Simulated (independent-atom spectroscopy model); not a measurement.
## Angle-resolved photoemission from 1.4 nm InP on SiO₂

Simulated: angle-resolved photoelectron peak ratio of a uniform film on a substrate, with effective attenuation lengths from TPP-2M inelastic mean free paths (nominal band gaps) corrected for elastic scattering by the single-scattering albedo, Dirac-Hartree-Slater cross sections, magic-angle geometry in the dipole approximation. Angles are from the surface normal. Film InP (4.43 g/cm³) on SiO₂ (2.2 g/cm³), photon energy 1253.6 eV, peaks In 3d5/2 (film) and O 1s (substrate).

Attenuation lengths: 1.67 nm for the film peak in the film, 1.52 nm for the substrate peak in the film and 2.05 nm in the substrate.

The ratio is R = R∞·[1 − exp(−d/(L_f cos θ))]/exp(−d/(L_s cos θ)), with L_f and L_s the first two lengths and R∞ = 1.544 the ratio of the bulk signals, which holds the third.

| emission angle (°) | film/substrate ratio |
| --- | --- |
| 0 | 2.21 |
| 10 | 2.26 |
| 20 | 2.44 |
| 30 | 2.78 |
| 40 | 3.43 |
| 45 | 3.96 |
| 50 | 4.73 |
| 55 | 5.93 |
